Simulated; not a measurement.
A starting guess for Cu:

```xyz
1
Lattice="0.0000 1.8050 1.8050 1.8050 0.0000 1.8050 1.8050 1.8050 0.0000" Properties=species:S:1:pos:R:3 pbc="T T T"
Cu     0.0000     0.0000     0.0000
```

**Question.** What pressure does DFT-LDA with PAW potentials find here?

**Answer.** -11.9 GPa.

**Question.** Cell and atoms are relaxed under the start's symmetry. What changes?

**Answer.** The volume shrinks by 7.4 % and the energy changes by -35 meV/atom; space group Fm-3m. Structure at the end of this relaxation, on a 16×16×16 k-mesh:
```xyz
1
Lattice="0.0000 1.7595 1.7595 1.7595 0.0000 1.7595 1.7595 1.7595 0.0000" Properties=species:S:1:pos:R:3 pbc="T T T"
Cu     0.0000     0.0000     0.0000
```

Symmetry was held in the LDA relaxation. The run is not spin-polarised.

Potentials: the later of the program's two PAW sets.
